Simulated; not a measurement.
This is a known allotrope of Li, reached from a generated start. Known forms of Li include space group No. 229.

One stationary structure of Li. Space group P6₃/mmc (No. 194), hcp (Mg type). These are r2SCAN (plane waves to 500 eV, PAW, scalar-relativistic) values and carry that method's errors.

```cif
data_Li2
_chemical_formula_sum 'Li2'
_space_group_name_H-M_alt 'P63/mmc'
_space_group_IT_number 194
_space_group_name_Hall '-P 6c 2c'
_cell_length_a 3.09482
_cell_length_b 3.09482
_cell_length_c 5.05505
_cell_angle_alpha 90.000
_cell_angle_beta 90.000
_cell_angle_gamma 120.000
loop_
_atom_site_label
_atom_site_type_symbol
_atom_site_symmetry_multiplicity
_atom_site_Wyckoff_symbol
_atom_site_fract_x
_atom_site_fract_y
_atom_site_fract_z
_atom_site_occupancy
Li1 Li 2 c 0.33333 0.66667 0.25000 1
```

```json
{
  "volume_per_atom": "20.97 Å³",
  "density": "0.55 g/cm³",
  "band_gap": "no gap (metallic)",
  "Density of states at the Fermi level": "about 0.57 states/eV/atom (0.05 eV Fermi–Dirac broadening, 17×17×9 k-mesh)",
  "shortest_distances": "Li–Li 3.09 Å",
  "k-mesh": "17×17×9"
}
```

No spin polarisation in the result.

It was reached from a disturbed copy of a P6/mmm (No. 191) cell, against which it lies -0.26 eV/atom.
